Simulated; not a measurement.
According to r²SCAN (plane waves, PAW), CaCl2 in the rutile structure (P4_2/mnm) relaxes to a = 6.404 Å, c = 4.166 Å. Ca has 6 nearest neighbours from 2.74 Å (octahedral); Cl has 3 nearest neighbours from 2.74 Å (trigonal planar). Against the elements it lies at -2667 meV/atom, with no fitted shifts.

The Kohn–Sham gap is 5.92 eV (direct). The valence maximum lies at Γ and the conduction minimum at Γ. HSE06 on the same cell gives 6.90 eV. The electron mass is 0.64, 1.1, 1.1 mₑ (principal values). The hole mass is 2.0, 2.0, 2.4 mₑ (principal values).

The bulk modulus is 353 kbar. Bader charges are Ca +1.62, Cl -0.81 e.

The workflow started from a Materials Project entry (that database holds measured and hypothetical structures alike); the Crystallography Open Database copy checked does not list it. COD files the formula under space group No. 58. Whether it is the stable phase at ambient conditions was not checked. The cell was relaxed with r²SCAN under the symmetry of its start; its stability against distortions is not shown here. The references are the lowest solids computed at this level, not always the standard phases (solids in place of the gases).

Potentials: the later of the program's two PAW sets.
